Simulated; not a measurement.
# Be₃H₄Br₂ and its competing phases

These are results of DFT PBE, scalar-relativistic, plane waves, PAW, not measurements. Settings: cutoff 420 eV, Γ-centred meshes spaced at most about 0.3 Å⁻¹, and about 0.25 Å⁻¹ or finer for metals (2π included), Gaussian smearing. No spin polarisation.

Formation energies are uncorrected and refer to the elements' standard structures at the same level (H₂ as a molecule). The references include crystalline Br.

These are static total energies at zero pressure. No dispersion correction is applied, so the spacing and binding between layers, chains or molecules are poorly described (Be3H4Br2 P-3m1, BeBr2 Ibam). The reference form of Br is held partly by dispersion forces, which this level lacks. With hydrogen, zero-point motion can shift formation energies by some tens of meV/atom.

The competitors are the elements and 3 reference phases of this chemical system (from databases or known types: BeBr2, BeH2, HBr), relaxed at the same level; other known phases may be missing.

The candidate was reached from: ordered mixture on the anion sites of fluorite.

```yaml
crystal:
  lattice:
    - [3.35395, 0.00000, 0.00000]
    - [-1.67697, 2.90460, 0.00000]
    - [0.00000, 0.00000, 9.71676]
  atoms:
    - { symbol: Be, position: [0.66667, 0.33333, 0.90787] }
    - { symbol: Be, position: [0.00000, 0.00000, 0.50000] }
    - { symbol: Be, position: [0.33333, 0.66667, 0.09213] }
    - { symbol: H, position: [0.33333, 0.66667, 0.50366] }
    - { symbol: H, position: [0.66667, 0.33333, 0.05217] }
    - { symbol: H, position: [0.66667, 0.33333, 0.49634] }
    - { symbol: H, position: [0.33333, 0.66667, 0.94783] }
    - { symbol: Br, position: [0.00000, 0.00000, 0.75831] }
    - { symbol: Br, position: [0.00000, 0.00000, 0.24169] }
```

The lowest competing mixture at this composition:

| phase | space group | source | share of atoms | ΔE_f (eV/atom) |
| --- | --- | --- | --- | --- |
| BeBr2 | Ibam (No. 72) | Materials Project | 0.3333 | -1.043 |
| BeH2 | Ibam (No. 72) | Materials Project | 0.6667 | -0.053 |

Problem. What are the hull's energy here, the candidate's formation energy and its margin?

Solution. The hull lies at -0.383 eV/atom, the weighted sum of the last column. The candidate has 0.245 eV/atom, which is 0.63 eV/atom above it. The candidate matches no cell in the subsets of the Crystallography Open Database and the Materials Project at hand. The margin is far too high for a likely synthesis. Shaken at random and relaxed again it fell by 0.36 eV/atom, so it probably isn't a firm minimum.
